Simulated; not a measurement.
A starting guess for Ir:

```yaml
crystal:
  lattice:
    - [2.51218, 0.00000, 0.00000]
    - [0.00000, 2.51218, 0.00000]
    - [0.00000, 0.00000, 2.51218]
  atoms:
    - { symbol: Ir, position: [0.00000, 0.00000, 0.00000] }
```

**Question.** What pressure does plane-wave PAW PBEsol find here?

**Answer.** 10.5 GPa.

**Question.** Cell and atoms are relaxed under the start's symmetry. What changes?

**Answer.** The volume grows by 3.6 % and the energy changes by -18 meV/atom; space group Pm-3m. Structure at the end of this first relaxation, on a coarse k-mesh:
```yaml
crystal:
  lattice:
    - [2.54169, 0.00000, 0.00000]
    - [0.00000, 2.54169, 0.00000]
    - [0.00000, 0.00000, 2.54169]
  atoms:
    - { symbol: Ir, position: [0.00000, 0.00000, 0.00000] }
```

A made-up cell: these elements were put on the sites of a structure type; neither database checked (COD, Materials Project) lists it. It is not the phase usual at ambient conditions (space group No. 225). The PBEsol relaxation kept the symmetry of its start; whether a distortion lowers the energy is not shown. The run is not spin-polarised. Spin–orbit coupling is left out wherever it is not named.

Potentials: the later of the program's two PAW sets.
